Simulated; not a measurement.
KNbO$_{3}$ (cubic perovskite)

```
CELL_PARAMETERS angstrom
      3.99630     0.00000     0.00000
      0.00000     3.99630     0.00000
      0.00000     0.00000     3.99630
ATOMIC_POSITIONS crystal
  K  0.00000 0.00000 0.00000
  Nb 0.50000 0.50000 0.50000
  O  0.00000 0.50000 0.50000
  O  0.50000 0.50000 0.00000
  O  0.50000 0.00000 0.50000
```

The slice is a {110} plane (indices of the conventional cell) through the point (0.500, 0.500, 0.500) (fractional), spanned by u = [100] and v = [011] in vectors of this cell: u (4.00 Å) and v (5.65 Å, at 90° to u). It covers one period; positions are fractions (u, v).

Method: r2SCAN (plane waves to 500 eV, PAW, scalar-relativistic). k mesh 8×8×8. These are valence fields of a PAW run, semicore shells included where kept as valence: close to a nucleus they are smooth pseudo fields. KNbO3 is run without spin polarisation. KNbO3 was relaxed with its symmetry unable to fall. The PAW data are the program's earlier set. This is a high-temperature form of KNbO3.

Task: Around which element is the density of the highest valence band (whole band, smooth part) largest on this plane?

Result: O. Mean over a disc round each atom, of radius 0.45 times the shortest bond: O 0.104, Nb 0.005, K 0.001 e/Å³.

Task: Around which element is the density of the lowest conduction band (whole band as if filled, smooth part) largest on this plane?

Result: Nb. Mean over a disc round each atom, of radius 0.45 times the shortest bond: Nb 0.178, O 0.021, K 0.001 e/Å³.

Task: What is the valence density on the shortest Nb–O line in this plane (2.00 Å), at its minimum between the atoms?

Result: 0.83 e/Å³.

Task: Sketch the electrostatic potential energy of an electron, from the cell's mean on this plane as a map.

Result: 
```tsv
v \ u	0.00	0.09	0.17	0.26	0.35	0.43	0.52	0.61	0.70	0.78	0.87	0.96
0.94	x	x	x	<1.0	x	x	x	x	<1.0	<1.0	x	x
0.84	<1.0	<1.0	<1.0	3.8	7.3	7.8	7.8	7.8	6.0	<1.0	<1.0	<1.0
0.75	5.0	5.4	6.3	7.1	7.5	7.4	7.4	7.5	7.4	6.8	5.9	5.1
0.66	9.2	8.9	7.9	5.9	2.1	<1.0	<1.0	<1.0	4.4	7.1	8.5	9.1
0.56	9.1	8.7	6.7	<1.0	x	x	x	x	<1.0	4.6	7.9	9.0
0.47	9.2	8.5	6.3	<1.0	x	x	x	x	<1.0	3.9	7.7	9.1
0.38	9.4	9.0	7.6	4.6	<1.0	x	x	<1.0	1.6	6.4	8.4	9.3
0.28	7.3	7.4	7.4	7.2	6.6	5.7	5.5	6.1	6.9	7.4	7.4	7.3
0.19	<1.0	<1.0	1.3	5.4	7.9	8.7	8.7	8.5	6.9	3.5	<1.0	<1.0
0.09	x	x	<1.0	<1.0	3.5	x	x	x	2.6	<1.0	x	x
0.00	x	x	x	<1.0	x	x	x	x	x	<1.0	x	x
```

Values: electrostatic potential energy of an electron, from the cell's mean, in eV. Points within 0.8 Å of a nucleus are blanked (x), as the pseudised field means little there. Values under 1 eV are set to 1. The zero, the cell's mean, hangs on the PAW cores.
